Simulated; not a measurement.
ZnCdS2 in space group P3m1 (No. 156; Zn on 1a, Cd on 1b, S on 1b, S on 1a) at seven volumes, LDA in a plane-wave PAW code, shape and atoms relaxed at each. One row is withheld.

```csv
V (Å³/atom),P (GPa),gap on the k-mesh (eV)
19.208,8.50,1.51
19.841,5.20,1.44
20.474,2.39,1.37
21.107,0.00,1.30
21.741,-2.04,1.23
22.374,-3.77,1.16
23.007,?,?
```

### Question
Fit the shown pressures and predict the withheld one.

### Answer
P = (3/2)B₀(x^(7/2) − x^(5/2))[1 + (3/4)(B′ − 4)(x − 1)] with x = (V₀/V)^(2/3). Least squares on the six rows gives V₀ = 21.107 Å³/atom, B₀ = 73.4 GPa, B′ = 4.34. At V = 23.007, x = 0.9442 and P = -5.25 GPa. The run itself gave -5.24 GPa.

### Question
Do the same for the gap.

### Answer
A parabola in y = ln(V/V₀) gives E_g = 1.30 + (-2.3)y + (-1)y² eV; at y = 0.0862 that is 1.09 eV. The run gave 1.09 eV.

The first step of the workflow began from a Materials Project structure, measured or hypothetical; the Crystallography Open Database copy checked does not list it. Its standing as an ambient phase is unchecked. Symmetry was held in the LDA relaxation; phonons on a q-mesh show no instability. Spin–orbit coupling is left out wherever it is not named.

Potentials: the later of the program's two PAW sets.
